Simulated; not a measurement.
Input file for the program:

Input:
```yaml
crystal:
  lattice:
    - [0.0, 1.9546311818, 1.9546311818]
    - [1.9546311818, 0.0, 1.9546311818]
    - [1.9546311818, 1.9546311818, 0.0]
  atoms:
    - { symbol: Li, position: [0.0, 0.0, 0.0] }
    - { symbol: F, position: [0.5, 0.5, 0.5] }
kpoints:
  mp_grid: { grid: [12, 12, 12] }
  band_path:
    path:
      - [[0.0, 0.0, 0.0], [0.5, 0.0, 0.5], [0.625, 0.25, 0.625]]  # Γ-X-U
      - [[0.375, 0.375, 0.75], [0.0, 0.0, 0.0], [0.5, 0.5, 0.5], [0.5, 0.25, 0.75], [0.5, 0.0, 0.5]]  # K-Γ-L-W-X
      - [VBM, CBM]
    npoints: 18
basis: { xc_grid: 2 }
hamiltonian:
  xc: lda
  pseudopotentials: { kind: paw }
scf:
  n_extra_bands: 8
  convergence: { dr2_threshold: 0.0000000001 }
  occupations: { method: fixed }
checkpoint: { write: static.run }
output:
  forces: true
  stress: true
  eigenvalues: true
  cutoff_correction: 700 eV
  dos:
    e_range: [-15.0, 12.0]
    de: 0.05
    nscf_kmesh: { grid: [18, 18, 18] }
    projected: { site_lists: { cell: [F, Li] } }
```

Output (shortened):

```
Pseudopotential: Li, paw, valence charge 3
Pseudopotential: F, paw, valence charge 7
Functional definition: SPW92
Crystal: 2 atoms, lattice volume = 14.936 Å³
Basis set: ecut = 420 eV, 283 PW (Γ), exchange–correlation on 40×40×40 points (8 copies of the dense FFT grid, shifted against one another)
Bands: 13, of which v1, the nominal top of the filled ones, is band 5 counted from 1 (4 counted from 0)
Symmetry: 48 space group operations
Space group: Fm-3m (ITA 225), of the structure as read, at distance tolerance 2.5e-5 Å
k-points: 72 of 1728
SCF iter   1: F=—  HF=-998.718563 eV  |F-HF|=—  |Δ(HF+E_count)|=         —  Δρ=2.17e-2  dr2=4.67e-2  ethr=1.77e-3  ⟨swp⟩=4.0  Hψ=4320  notcnv=0  defer=411
preconditioner: auto → none
SCF iter   2: F=—  HF=-998.699307 eV  |F-HF|=—  |Δ(HF+E_count)|=   1.93e-2  Δρ=8.61e-3  dr2=3.89e-3  ethr=4.67e-4  ⟨swp⟩=3.0  Hψ=1940  notcnv=0  defer=421
SCF iter   3: F=—  HF=-998.697255 eV  |F-HF|=—  |Δ(HF+E_count)|=   2.05e-3  Δρ=2.09e-3  dr2=3.66e-4  ethr=3.89e-5  ⟨swp⟩=2.5  Hψ=1152  notcnv=0  defer=425
SCF iter   4: F=—  HF=-998.696935 eV  |F-HF|=—  |Δ(HF+E_count)|=   3.20e-4  Δρ=4.98e-4  dr2=1.25e-5  ethr=3.66e-6  ⟨swp⟩=2.0  Hψ=1151  notcnv=0  defer=354
SCF iter   5: F=—  HF=-998.696920 eV  |F-HF|=—  |Δ(HF+E_count)|=   1.46e-5  Δρ=7.19e-5  dr2=5.02e-7  ethr=1.25e-7  ⟨swp⟩=2.0  Hψ=789  notcnv=0  defer=237
SCF iter   6: F=—  HF=-998.696919 eV  |F-HF|=—  |Δ(HF+E_count)|=   1.42e-6  Δρ=5.10e-6  dr2=2.44e-9  ethr=5.02e-9  ⟨swp⟩=2.0  Hψ=796  notcnv=0  defer=219
SCF iter   7: F=-998.696919 eV  HF=-998.696919 eV  |F-HF|=3.75e-12  |Δ(HF+E_count)|=   1.44e-9  Δρ=2.45e-7  dr2=6.22e-12  ethr=1.00e-12  ⟨swp⟩=8.8  Hψ=4489  notcnv=0
SCF 1 converged in 7 iterations: F = -998.696919 eV  dr2 = 6.22e-12
NSCF: frozen V_eff on 16 k-points
NSCF: frozen V_eff on 16 k-points
NSCF: frozen V_eff on 16 k-points
NSCF: frozen V_eff on 2 k-points
NSCF: frozen V_eff on 8 k-points
NSCF: frozen V_eff on 8 k-points
NSCF: frozen V_eff on 8 k-points
NSCF: frozen V_eff on 6 k-points
NSCF: frozen V_eff on 2 k-points
NSCF: frozen V_eff on 6 k-points
NSCF: frozen V_eff on 4 k-points
NSCF: frozen V_eff on 2 k-points
NSCF: frozen V_eff on 129 k-points
NSCF: frozen V_eff on 195 k-points
SCF converged after 7 iterations
Free energy (F): -998.696919 eV
Harris-Foulkes:  -998.696919 eV  (|F-HF|=3.75e-12)
Internal energy: -998.696919 eV  (E = F + TS)
E sigma→0 (E₀):  -998.696919 eV
Estimated correction to a cutoff of 700 eV: -0.008034 eV
Fermi energy:    1.348315 eV
--- Per-component energies (eV) ---
  E_band       = -112.109387
  E_kinetic    = 229.816319
  E_local      = -613.081797  (includes V_loc(G=0)·N_el)
  E_nonlocal   = 43.071098
  E_hartree    = 211.813889
  E_xc         = -89.967432
  E_vxc        = -116.591187  (∫ρ·V_xc dr)
  E_paw        = -206.412704  (= ΣΔE_a)
  E_vpaw       = -78.953737  (= ΣTr[D̂ρ^β])
  E_aug_tail   = 0.002072  (compensation charges beyond the density's cutoff)
  E_ewald      = -574.051616
  E_core_change = 0.113252  (= ΣΔE_core)
  E_smearing   =  0.000000  (= −TS)
  E_closure    = 0.000000  (closes the sum)
  Σ components = -998.696919   (vs F -998.696919, Δ=0.00e0)
  [band-id]    e_kinetic+e_local+e_nonlocal+2·e_hartree+e_vxc+e_vpaw+e_augmentation_tail = -112.109454   (vs E_band -112.109387, Δ=-6.70e-5)
--- Forces (eV/Å), atoms counted from 1 ---
  atom   1  Li     0.00000000     0.00000000     0.00000000
  atom   2  F      0.00000000     0.00000000     0.00000000
  max |Σ_I F_I| component: 0.0 eV/Å
--- Stress (GPa, compression-positive) ---
       -0.028660       0.000000       0.000000
        0.000000      -0.028660       0.000000
        0.000000       0.000000      -0.028660
  P = ⅓ Tr σ = -0.0287 GPa (-0.287 kbar)
--- Band table (eV; the first three rows and the last of 72) ---
  k-point 0: bands = ["-38.1937", "-18.4904", "1.3480", "1.3480", "1.3480", "11.0427", "25.9674", "25.9674", "25.9674", "26.1692", "26.1692", "26.1692", "29.2785"]
  k-point 1: bands = ["-38.1870", "-18.4594", "1.1190", "1.3286", "1.3286", "11.2417", "23.5495", "24.8450", "24.8450", "27.1040", "27.1040", "27.2763", "31.4574"]
  k-point 2: bands = ["-38.1685", "-18.3727", "0.5357", "1.2778", "1.2778", "11.7086", "21.2498", "23.4995", "23.4995", "28.1015", "28.2136", "28.2136", "35.5055"]
  k-point 71: bands = ["-38.0659", "-17.6631", "-1.1010", "-1.1010", "0.4482", "16.7280", "16.7280", "19.2172", "21.4965", "29.5565", "29.5565", "37.0601", "41.1426"]
```

Cost: very roughly 6 core-seconds on shared cores.

The LDA relaxation kept the symmetry of its start; phonons on a q-mesh show no instability.

Potentials: the later of the program's two PAW sets.

The program is a plane-wave DFT code.
